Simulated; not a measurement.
A starting guess for TePt:

```yaml
crystal:
  lattice:
    - [1.72394, -5.24198, 0.00000]
    - [1.72394, 5.24198, 0.00000]
    - [0.00000, 0.00000, 4.32673]
  atoms:
    - { symbol: Te, position: [0.63900, 0.36100, 0.25000] }
    - { symbol: Pt, position: [0.91800, 0.08200, 0.25000] }
    - { symbol: Te, position: [0.36100, 0.63900, 0.75000] }
    - { symbol: Pt, position: [0.08200, 0.91800, 0.75000] }
```

Q: What pressure and largest force component does DFT-r²SCAN with PAW potentials find here?

A: 8.5 GPa and 1.05 eV/Å.

Q: Cell and atoms are relaxed under the start's symmetry. What changes?

A: The volume grows by 6.5 % and the energy changes by -174 meV/atom; space group Cmcm. Structure at the end of this first relaxation, on a coarse k-mesh:
```yaml
crystal:
  lattice:
    - [1.98677, -5.37757, 0.00000]
    - [1.98677, 5.37757, 0.00000]
    - [0.00000, 0.00000, 3.89720]
  atoms:
    - { symbol: Te, position: [0.64383, 0.35617, 0.25000] }
    - { symbol: Pt, position: [0.89225, 0.10775, 0.25000] }
    - { symbol: Te, position: [0.35617, 0.64383, 0.75000] }
    - { symbol: Pt, position: [0.10775, 0.89225, 0.75000] }
```

The start of the workflow was typed in or built on a structure type; neither database checked (COD, Materials Project) lists it. COD files the formula under space group No. 166, 194, so this cell is another polymorph or a model. Whether it is the stable phase at ambient conditions was not checked. The cell was relaxed with r²SCAN under the symmetry of its start; its stability against distortions is not shown here. No spin polarisation was allowed. Scalar-relativistic: spin–orbit coupling is off unless named, which matters more the heavier the elements.

Potentials: the earlier of the program's two PAW sets. The files were generated under PBE; for other functionals the program regenerates the frozen cores, and for LDA and PBEsol the local potential too.
